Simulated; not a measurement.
Question: Monolayer SrO (P-3m1 in the vacuum cell, 4 atoms; Sr with 4 neighbours, O with 4 neighbours) is relaxed with plane-wave PAW r²SCAN+D4. What in-plane lattice and thickness result?

Answer: a = 4.148 Å; 2.58 Å between the outermost nuclei.

Band gap: 2.44 eV (indirect). Conduction-band minimum: at Γ. Ionisation potential (Kohn–Sham): 3.42 eV. Electron affinity (Kohn–Sham): 0.98 eV. Electron effective mass, in the valley at Γ: 0.74 mₑ. Hole effective mass, in the valley at K: 1.8 mₑ. Electron effective mass with spin–orbit coupling, in the valley at Γ: 0.74 mₑ. Gap with spin–orbit coupling: 2.43 eV. HSE06 ionisation potential: 4.06 eV.

The layer was typed in or built on a layer type; whether it exists free-standing was not checked. Symmetry was held in the r²SCAN+D4 relaxation; its stability against distortions is not shown here. Scalar-relativistic: spin–orbit coupling is off unless named, which matters more the heavier the elements.

Potentials: the later of the program's two PAW sets.
